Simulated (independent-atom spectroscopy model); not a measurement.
Peak areas are calculated for a homogeneous solid (computed cross sections, dipole angular factors, TPP-2M paths, tabulated binding energies of the elements, no chemical shifts). The TPP-2M gap parameter is set to 0, which shortens the paths if the solid is an insulator. At this photon energy non-dipole terms are ignored and TPP-2M is extrapolated. Listed are full shells bound by more than 14 eV, with kinetic energy above 150 eV and area above 1 % of the strongest (a doublet is listed only if both partners pass the cuts on binding and kinetic energy, and then whole if its stronger partner passes 1 %); Auger lines and the 2s levels of N, O and F are left out, and shallow levels are bands in real solids. Conditions: photon energy 9251.7 eV, 60° between source and analyser; density 7.797 g/cm³.

Question: Every element of the compound shows at least one peak. Which elements are present, and in what ratio?

```tsv
binding energy (eV)	relative intensity
20.0	2.7
36.0	1.4
100.0	1.1
103.5	0.61
142.6	7.7
159.5	2.3
271.0	11.7
286.0	6.9
378.6	7.8
1116.4	7.6
1143.2	4.1
1189.6	20.5
1221.9	15.3
1299.0	13.9
1544.0	47.7
1688.0	27.5
1881.0	27.4
7243.0	100.0
7930.0	42.8
8376.0	20.4
```

In this model the signal per atom, relative to the largest, is 1.00 for the peak at 7243.0, 0.209 for the peak at 1299.0.

Answer: Gd₃Ga₂. Assignments: 20.0 Gd 5p, 36.0 Gd 5s, 100.0 Ga 3p3/2, 103.5 Ga 3p1/2, 142.6 Gd 4d, 159.5 Ga 3s, 271.0 Gd 4p3/2, 286.0 Gd 4p1/2, 378.6 Gd 4s, 1116.4 Ga 2p3/2, 1143.2 Ga 2p1/2, 1189.6 Gd 3d5/2, 1221.9 Gd 3d3/2, 1299.0 Ga 2s, 1544.0 Gd 3p3/2, 1688.0 Gd 3p1/2, 1881.0 Gd 3s, 7243.0 Gd 2p3/2, 7930.0 Gd 2p1/2, 8376.0 Gd 2s. Intensity over signal per atom gives Gd 100.0/1.00 ≈ 100, Ga 13.9/0.209 ≈ 67, in the ratio 3 : 2.
